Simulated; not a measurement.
Input:

Input:
```yaml
crystal:
  lattice:
    - [1.6568, -5.239, 0.0]
    - [1.6568, 5.239, 0.0]
    - [0.0, 0.0, 4.3763]
  atoms:
    - { symbol: P, position: [0.39832, 0.60168, 0.58056] }
    - { symbol: P, position: [0.60168, 0.39832, 0.41944] }
    - { symbol: P, position: [0.89832, 0.10168, 0.91944] }
    - { symbol: P, position: [0.10168, 0.89832, 0.08056] }
kpoints:
  mp_grid: { grid: [8, 8, 6] }
basis: { xc_grid: 2 }
hamiltonian:
  xc: lda
  pseudopotentials: { kind: paw }
scf:
  occupations: { method: gaussian, width: 0.05 }
relax:
  f_tol: 0.02
  max_steps: 150
  cell: {}
output: { eigenvalues: true }
```

Output (shortened):

```
Pseudopotential: P, paw, valence charge 5
Functional definition: SPW92
Crystal: 4 atoms, lattice volume = 75.972 Å³
Basis set: ecut = 420 eV, 1491 PW (Γ), exchange–correlation on 80×80×60 points (8 copies of the dense FFT grid, shifted against one another)
Bands: 14, of which v1, the nominal top of the filled ones, is band 10 counted from 1 (9 counted from 0)
Symmetry: 8 space group operations
Space group: Cmce (ITA 64), of the structure as read, at distance tolerance 4.2e-5 Å
k-points: 84 of 384
SCF 1 converged in 6 iterations: F = -2903.782783 eV  dr2 = 3.16e-8
relax step   1: F+E_penalty+E_count = -2903.78278326 eV  Δ(F+E_penalty+E_count) = +0.000e0 eV  max|allowed force component| = 2.040e-2 eV/Å  Δτ_max = 0.0000 Å  P = -2.243 GPa  Ω = 75.972 Å³  (6 SCF iters, dr2 threshold 1.00e-7 eV, accepted)
Crystal: 4 atoms, lattice volume = 69.550 Å³
Basis set: ecut = 420 eV, 1351 PW (Γ), exchange–correlation on 80×80×60 points (8 copies of the dense FFT grid, shifted against one another)
SCF 2 converged in 6 iterations: F = -2903.823696 eV  dr2 = 4.31e-8
relax step   2: F+E_penalty+E_count = -2903.82369620 eV  Δ(F+E_penalty+E_count) = -4.091e-2 eV  max|allowed force component| = 9.702e-2 eV/Å  Δτ_max = 0.0631 Å  P = +0.485 GPa  Ω = 69.550 Å³  energy of the carried Pulay correction = +2.068e-3 eV  (6 SCF …
Crystal: 4 atoms, lattice volume = 70.159 Å³
Basis set: ecut = 420 eV, 1371 PW (Γ), exchange–correlation on 80×80×60 points (8 copies of the dense FFT grid, shifted against one another)
SCF 3 converged in 6 iterations: F = -2903.831514 eV  dr2 = 4.84e-9
relax step   3: F+E_penalty+E_count = -2903.83151406 eV  Δ(F+E_penalty+E_count) = -7.818e-3 eV  max|allowed force component| = 2.058e-2 eV/Å  Δτ_max = 0.0076 Å  P = +0.031 GPa  Ω = 70.159 Å³  energy of the carried Pulay correction = +1.864e-3 eV  (6 SCF …
Crystal: 4 atoms, lattice volume = 69.622 Å³
Basis set: ecut = 420 eV, 1349 PW (Γ), exchange–correlation on 80×80×60 points (8 copies of the dense FFT grid, shifted against one another)
SCF 4 converged in 6 iterations: F = -2903.833878 eV  dr2 = 4.00e-10
relax step   4: F+E_penalty+E_count = -2903.83387789 eV  Δ(F+E_penalty+E_count) = -2.364e-3 eV  max|allowed force component| = 5.683e-2 eV/Å  Δτ_max = 0.0060 Å  P = +0.205 GPa  Ω = 69.622 Å³  energy of the carried Pulay correction = +2.044e-3 eV  (6 SCF …
Crystal: 4 atoms, lattice volume = 69.454 Å³
SCF 5 converged in 6 iterations: F = -2903.834625 eV  dr2 = 1.35e-10
relax step   5: F+E_penalty+E_count = -2903.83462494 eV  Δ(F+E_penalty+E_count) = -7.470e-4 eV  max|allowed force component| = 1.292e-2 eV/Å  Δτ_max = 0.0067 Å  P = -0.034 GPa  Ω = 69.454 Å³  energy of the carried Pulay correction = +2.100e-3 eV  (6 SCF …
Crystal: 4 atoms, lattice volume = 69.341 Å³
Basis set: ecut = 420 eV, 1341 PW (Γ), exchange–correlation on 80×80×60 points (8 copies of the dense FFT grid, shifted against one another)
SCF 6 converged in 6 iterations: F = -2903.834709 eV  dr2 = 1.56e-11
relax step   6: F+E_penalty+E_count = -2903.83470903 eV  Δ(F+E_penalty+E_count) = -8.410e-5 eV  max|allowed force component| = 2.490e-3 eV/Å  Δτ_max = 0.0014 Å  P = -0.001 GPa  Ω = 69.341 Å³  energy of the carried Pulay correction = +2.139e-3 eV  (6 SCF …
Crystal: 4 atoms, lattice volume = 69.341 Å³
Basis set: ecut = 420 eV, 1341 PW (Γ), exchange–correlation on 72×72×60 points (8 copies of the dense FFT grid, shifted against one another)
SCF 7 converged in 6 iterations: F = -2903.833444 eV  dr2 = 2.11e-13
relax step   7: F+E_penalty+E_count = -2903.83344415 eV  Δ(F+E_penalty+E_count) = +1.265e-3 eV  max|allowed force component| = 2.733e-3 eV/Å  Δτ_max = 0.0000 Å  P = -0.027 GPa  Ω = 69.341 Å³  stress off target by 5.29e-2 GPa  SCF on the basis re-selected at …
Crystal: 4 atoms, lattice volume = 69.296 Å³
SCF 8 converged in 6 iterations: F = -2903.833466 eV  dr2 = 1.95e-12
relax step   8: F+E_penalty+E_count = -2903.83346634 eV  Δ(F+E_penalty+E_count) = -2.219e-5 eV  max|allowed force component| = 9.469e-4 eV/Å  Δτ_max = 0.0004 Å  P = -0.001 GPa  Ω = 69.296 Å³  energy of the carried Pulay correction = +1.540e-5 eV  (6 SCF …
Crystal: 4 atoms, lattice volume = 69.296 Å³
SCF 9 converged in 8 iterations: F = -2903.833452 eV  dr2 = 4.10e-16
relax step   9: F+E_penalty+E_count = -2903.83345158 eV  Δ(F+E_penalty+E_count) = +1.476e-5 eV  max|allowed force component| = 9.513e-4 eV/Å  Δτ_max = 0.0000 Å  P = -0.001 GPa  Ω = 69.296 Å³  stress off target by 2.21e-3 GPa  SCF on the basis re-selected at …
SCF converged after 8 iterations
Stability not checked: this state was not tested for a lower state beside it, because too few of the mixer's solves of this state at the end of the SCF gave a …
Free energy (F): -2903.833452 eV
Harris-Foulkes:  -2903.833452 eV  (|F-HF|=4.55e-13)
Internal energy: -2903.833095 eV  (E = F + TS)
E sigma→0 (E₀):  -2903.833273 eV
Entropy (-TS):   -0.000357 eV (-0.089 meV/atom)
Fermi energy:    8.516592 eV
--- Per-component energies (eV) ---
  E_band       = 35.275539
  E_kinetic    = 283.791221
  E_local      = -223.741617  (includes V_loc(G=0)·N_el)
  E_nonlocal   = 141.101769
  E_hartree    = 55.902622
  E_xc         = -245.421587
  E_vxc        = -244.472312  (∫ρ·V_xc dr)
  E_paw        = -2160.165735  (= ΣΔE_a)
  E_vpaw       = -33.208777  (= ΣTr[D̂ρ^β])
  E_aug_tail   = 0.000012  (compensation charges beyond the density's cutoff)
  E_ewald      = -755.769186
  E_core_change = 0.469406  (= ΣΔE_core)
  E_smearing   = -0.000357  (= −TS)
  E_closure    = 0.000000  (closes the sum)
  Σ components = -2903.833452   (vs F -2903.833452, Δ=0.00e0)
--- Forces (eV/Å), atoms counted from 1 ---
  atom   1  P      0.00000000    -0.00019901    -0.00095132
  atom   2  P      0.00000000     0.00019901     0.00095132
  atom   3  P      0.00000000    -0.00019901     0.00095132
  atom   4  P      0.00000000     0.00019901    -0.00095132
  max |Σ_I F_I| component: 1.73e-17 eV/Å
--- Stress (GPa, compression-positive) ---
        0.000260       0.000000       0.000000
        0.000000      -0.002209       0.000000
        0.000000       0.000000      -0.001058
  P = ⅓ Tr σ = -0.0010 GPa (-0.010 kbar)
--- Band table (eV; the first three rows and the last of 84) ---
  k-point 0: bands = ["-7.5362", "-4.1109", "-0.5333", "1.1436", "3.3790", "4.4424", "4.4749", "5.6535", "5.8968", "7.1840", "9.5664", "9.7560", "10.4097", "12.0646"]
  k-point 1: bands = ["-7.3470", "-4.3014", "-0.8833", "1.2215", "3.1619", "4.2188", "4.6170", "5.9083", "6.2724", "7.0607", "9.7254", "10.2745", "10.8224", "11.4297"]
  k-point 2: bands = ["-6.7958", "-4.9864", "-0.9499", "0.7945", "2.5461", "4.4983", "5.0042", "5.8322", "6.1997", "8.4407", "9.6633", "10.2272", "10.6865", "11.6016"]
  k-point 83: bands = ["-5.7622", "-5.7622", "-1.4356", "-1.4356", "5.4048", "5.4048", "6.1648", "6.1648", "7.3562", "7.3562", "9.8291", "9.8291", "11.3109", "11.3109"]
--- Relaxed structure (7 steps of the walk, 7 accepted, 2 SCFs on fresh bases) ---
  F+E_penalty+E_count = -2903.83345158 eV   max|allowed force component| = 9.513e-4 eV/Å   (the final SCF, on the basis selected at the relaxed cell)
  cell:  # Å, volume = 69.2958 Å³
    - [1.6534608534589703, -5.0689658092309635, 0.0]
    - [1.6534608534589703, 5.0689658092309635, 0.0]
    - [0.0, 0.0, 4.133937441137855]
  atoms:
    - { symbol: P, position: [0.3932717590102406, 0.6067282409897594, 0.5710657580921579] }
    - { symbol: P, position: [0.6067282409897594, 0.3932717590102406, 0.4289342419078421] }
    - { symbol: P, position: [0.8932717590102406, 0.10672824098975947, 0.9289342419078421] }
    - { symbol: P, position: [0.10672824098975947, 0.8932717590102406, 0.07106575809215789] }
```

Cost: very roughly 100 core-seconds on shared cores.

The LDA relaxation kept the symmetry of its start. A crystal of weakly bound layers computed without a dispersion correction: the cell and the soft elastic constants depend strongly on that.

Potentials: the later of the program's two PAW sets.

The program is a plane-wave DFT code.
